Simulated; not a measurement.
VN (rock salt)

```xyz
2
Lattice="0.0000 2.0585 2.0585 2.0585 0.0000 2.0585 2.0585 2.0585 0.0000" Properties=species:S:1:pos:R:3 pbc="T T T"
N      0.0000     0.0000     0.0000
V      2.0585     2.0585     2.0585
```

In this cell atom 2 (V, nearest neighbour N at 2.058 Å; its periodic images, 2.9 Å or more away, move with it) is moved by s along Cartesian [110], unit vector (0.707, 0.707, 0.000); all other atoms and the cell stay fixed.

These are PBE (plane waves to 420 eV, PAW, scalar-relativistic) values and carry that method's errors. k mesh 16×16×16 (Γ-centred), Fermi-Dirac smearing 0.05 eV. The energy includes the smearing's −TS. With partly filled bands, energies and forces of such displacements shift with the k mesh and the smearing. The PAW data are the program's earlier set. VN is run without spin polarisation. VN was relaxed with its symmetry unable to fall. ΔE is measured from the undisplaced structure. The last digit holds for this mesh only.

```tsv
s (Å)	ΔE (meV/cell)
-0.410	withheld
-0.328	391.7
-0.246	202.9
-0.164	80.2
-0.082	17.6
0.000	0.0
0.082	17.6
0.164	80.2
0.246	202.9
0.328	391.7
0.410	withheld
```

Problem. Fit an even polynomial form (powers 2, 4, 6) to the given rows and predict ΔE at s = 0.410.

Solution. Least squares on the 9 given rows: ΔE = (2566)·s² + (16900)·s⁴ + (-64270)·s⁶, in meV/cell with s in Å; root-mean-square residual 0.21 meV/cell. At 0.410 the fit gives 603.6 meV/cell; the calculation gives 652.8 meV/cell, so the extrapolation is off by -49.2 (-7.5 %). The quadratic term alone would give 431.3 meV/cell.

(For displaced atoms, the force is minus the slope of the energy, and its curvature is a force constant, which sets phonon frequencies.)
